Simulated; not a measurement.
## TiCo2, first-principles data

TiCo$_{2}$:
```xyz
6
Lattice="0.0000 3.2766 3.2766 3.2766 0.0000 3.2766 3.2766 3.2766 0.0000" Properties=species:S:1:pos:R:3 pbc="T T T"
Ti     0.0000     0.0000     0.0000
Ti     1.6383     1.6383     1.6383
Co     4.0957     2.4574     2.4574
Co     2.4574     2.4574     4.0957
Co     2.4574     4.0957     2.4574
Co     4.0957     4.0957     4.0957
```

Space group Fd-3m (No. 227), cubic Laves (MgCu2 type); conventional cell a = 6.553 Å, b = 6.553 Å, c = 6.553 Å, α = 90.00°, β = 90.00°, γ = 90.00°.

Method: PBEsol in a plane-wave PAW code. The cell and atoms are relaxed at this level. Other levels are named where they apply.

Cell and energy:

- Volume per atom = 11.73 Å³
- Density = 7.82 g/cm³
- Formation energy from the elements (no fitted shifts) = -0.35 eV/atom

Electronic structure:

- Electronic character: metallic (no gap)
- Density of states at the Fermi level: 1.5 states/eV per atom (mean over ±0.08 eV)

Magnetism:

* **Magnetic order**: non-magnetic (starting moments vanished)

Mechanics:

- Bulk modulus (Birch–Murnaghan fit) = 231 GPa
- Pressure derivative B′ = 4.4
- Elastic constants (relaxed ions, GPa) = C11 = 358, C12 = 167, C44 = 140
- Mechanical stability = stable (all eigenvalues of C positive)
- Hill bulk and shear moduli = 231 and 120 GPa
- Young's modulus = 306 GPa
- Poisson's ratio = 0.28
- Debye temperature from the elastic constants = 571 K

Phonons:

- Highest zone-centre frequency = 394 cm⁻¹
- Zone-centre stability = unstable, softest mode 19i cm⁻¹

The workflow started from a Materials Project entry (that database holds measured and hypothetical structures alike); the Crystallography Open Database files this formula in space group No. 227, but the cells were not matched. Its standing as an ambient phase is unchecked. The PBEsol relaxation kept the symmetry of its start; phonons show weakly imaginary modes. The workflow began spin-polarised and lost its moments. As this level gives no gap, shear constants depend on the k-mesh and smearing (Fermi–Dirac, 0.1 eV here). As this level gives no gap, phonon frequencies hold no LO–TO term and depend on the k-mesh and smearing (Fermi–Dirac, 0.1 eV here). On the denser mesh and wider smearing of the elastic run this cell carries a stress of 0.3 GPa. The references are the lowest solids computed at this level, not always the standard phases.

Potentials: the later of the program's two PAW sets.
